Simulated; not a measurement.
Clean, relaxed (001) surface of Ru, space group P6_3/mmc (No. 194) (top face towards +c; atoms held fixed, by place in the list: 1, 2):

```yaml
crystal:
  lattice:
    - [2.68952, 0.00000, 0.00000]
    - [-1.34476, 2.32920, 0.00000]
    - [0.00000, 0.00000, 25.50384]
  atoms:
    - { symbol: Ru, position: [0.66667, 0.33333, 0.33328] }
    - { symbol: Ru, position: [0.33333, 0.66667, 0.41664] }
    - { symbol: Ru, position: [0.66667, 0.33333, 0.50012] }
    - { symbol: Ru, position: [0.33333, 0.66667, 0.58410] }
    - { symbol: Ru, position: [0.66667, 0.33333, 0.66456] }
```

The calculation used DFT PBEsol, scalar-relativistic, plane waves, PAW. Cutoff 420 eV; k points 12×12×1 on the computed 5-atom cell (Γ-centred); Gaussian smearing, width 0.10 eV; no spin polarisation. The cell repeats along c with a dipole correction in the vacuum.

N (atom) is adsorbed on the top face, one adsorbate per 6.3 Å², and relaxed from 3 starting sites (fractions of a and b). E_ads counts from the clean slab and the free adsorbate (spin-polarised where it has unpaired electrons); negative means bound. Heights count from the highest slab atom after relaxation. Δφ is the top face's. Δp counts per cell along +c. Bonded neighbours lie within 1.25 times the sum of covalent radii (1.35 for H) and, on that scale, within 12 % of the closest. With the adsorbate the cell is lengthened along c to keep the vacuum.

```csv
start,ends at,E_ads (eV),height (Å),shortest contact,Δφ (eV),Δp (e·Å)
"top (Ru) at (0.67, 0.33)","(0.67, 0.33), 1 bonded neighbour (Ru)",-4.11,1.64,N–Ru 1.64 Å,+1.82,-0.059
"hollow (Ru-Ru-Ru) at (0.00, 0.00)","(0.00, 0.00), 3 bonded neighbours (Ru)",-5.13,1.18,N–Ru 1.95 Å,+1.89,-0.062
"bridge (Ru-Ru) at (0.17, 0.83)","(0.33, 0.67), 3 bonded neighbours (Ru)",-5.43,1.19,N–Ru 1.95 Å,+1.97,-0.064
```

Among the sites tried, the lowest end comes from the bridge (Ru-Ru) at (0.17, 0.83) start; other sites may lie lower.

Each end is the local minimum or symmetric point that its start leads to.

For at least one of the starts the bottom face's work function also shifts by over 0.1 eV: the slab is too thin to screen the adsorbate, so the work functions aren't converged with thickness.

Spin polarisation was left out, and a magnetic state may lie lower.

Wall times, where recorded: PBEsol cell relaxation (2 atoms), 26 s on 2 threads of Arm Neoverse N1; PBEsol single point, 35 s on one thread (processor not recorded); PBEsol relaxation (4 runs, 5 to 6 atoms), 23 s to 2.9 min each on 2 threads of Arm Neoverse V2. Launch command of the longest: `dft run input.yaml --threads 2 --pin off --max-ram 5120MiB --backend cpu --events-out ev --progress --plain --runs-dir out`. This isn't a like-for-like benchmark. Some hosts were shared with other jobs. The program was a development build.
